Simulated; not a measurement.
BaZrO3:
```
BaZrO3
1.0
    4.20497     0.00000     0.00000
    0.00000     4.20497     0.00000
    0.00000     0.00000     4.20497
O Ba Zr
3 1 1
Direct
  0.00000   0.50000   0.50000
  0.50000   0.00000   0.50000
  0.50000   0.50000   0.00000
  0.00000   0.00000   0.00000
  0.50000   0.50000   0.50000
```

Relaxed with r²SCAN.

**Question.** Give charges and volumes of the independent atoms from Bader basins, r²SCAN (plane waves, PAW).

**Answer.** 

```
atom  Bader charge (e)  Bader volume (Å³)
----  ----------------  -----------------
O1               -1.41               14.0
Ba4              +1.58               22.6
Zr5              +2.64                9.9
```

Space group Pm-3m (cubic perovskite). Symmetry was held in the r²SCAN relaxation; phonons on a q-mesh show weakly imaginary modes. The run is not spin-polarised. Spin–orbit coupling is left out wherever it is not named.

Potentials: the later of the program's two PAW sets.
